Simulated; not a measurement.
AgBr:
Space group Fm-3m (No. 225); a = b = c = 5.785 Å, α = β = γ = 90.00°

```csv
atom,site,symmetry,x,y,z
Ag,4b,m-3m,0.5000,0.5000,0.5000
Br,4a,m-3m,0.0000,0.0000,0.0000
```
(The calculation used a cell of 2 atoms; values per cell refer to that cell.)

Relaxed with r²SCAN.

Question: Tabulate the valence density and the electron localisation function along the shortest Ag–Br contact (2.89 Å), the unnamed program at the r²SCAN level (PAW).

Answer: 

```csv
distance from Ag (Å),density (e/Å³),ELF
0.29,15.66,0.75
0.43,10.88,0.66
0.58,6.45,0.58
0.72,3.18,0.50
0.87,1.33,0.38
1.01,0.57,0.24
1.16,0.31,0.13
1.30,0.22,0.10
1.45,0.21,0.17
1.59,0.27,0.43
1.74,0.40,0.71
1.88,0.60,0.84
2.02,0.87,0.88
2.17,1.12,0.84
2.31,1.16,0.62
2.46,0.90,0.20
2.60,0.48,0.01
```

The density is the valence pseudo-density with augmentation charge, so density and ELF within about 1 Å of a nucleus are not all-electron values.

Symmetry was held in the r²SCAN relaxation; phonons on a q-mesh show no instability. No spin polarisation was allowed.

Potentials: the later of the program's two PAW sets.
